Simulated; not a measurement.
**BiF3-type AcAl₃**

Method: PBEsol, scalar-relativistic; no spin polarisation; PAW, 600 eV, Γ-centred 8×8×8 mesh, 0.05 eV Gaussian smearing. The datasets are the program's generated set soft_2.

```xyz
4
Lattice="0.0000 3.5683 3.5683 3.5683 0.0000 3.5683 3.5683 3.5683 0.0000" Properties=species:S:1:pos:R:3 pbc="T T T"
Ac    0.0000    0.0000    0.0000
Al    3.5683    3.5683    3.5683
Al    1.7841    1.7841    1.7841
Al    5.3524    5.3524    5.3524
```

The start was a prototype's sites filled with these elements, not a measured cell.

The cell is relaxed to zero pressure at this level.

The cell has space group Fm-3m (read at 0.01 Å). In it the stress is 0.01, 0.01, 0.01, 0.00, 0.00, 0.00 GPa and the largest force component 0.000 eV/Å. Each change below starts from this cell, without further relaxation. Stress is in GPa, positive in compression, in the order xx, yy, zz, yz, xz, xy; energies are counted from the cell above and are free energies with the smearing's entropy, which match forces and stress in a metal.

Question: One atom was moved along a Cartesian axis, and these forces appeared. Which atom, and about how far?
```tsv
atom	Fx (eV/Å)	Fy	Fz
Ac1	0.000	0.432	0.000
Al2	0.000	0.090	0.000
Al3	0.000	-0.003	0.000
Al4	0.000	-0.518	0.000
```

Answer: Atom 4 (Al) is moved by 0.12 Å along y; the energy changes by 30.6 meV per cell.

Question: A single strain component, atoms carried along, gave the stress 0.03, 0.00, 0.03, 0.00, -0.49, 0.00. Which component, and about how large?

Answer: An engineering strain of 1 % in xz; the energy changes by 1.4 meV per cell.

For elements this heavy, spin–orbit coupling would shift levels and gaps; it isn't included here.

Timing: 3 timed runs behind this (PBEsol single point; inputs of 4 atoms) took 5.7 to 10 s of wall time each, on 4 threads (processor not recorded). The program was a development build.
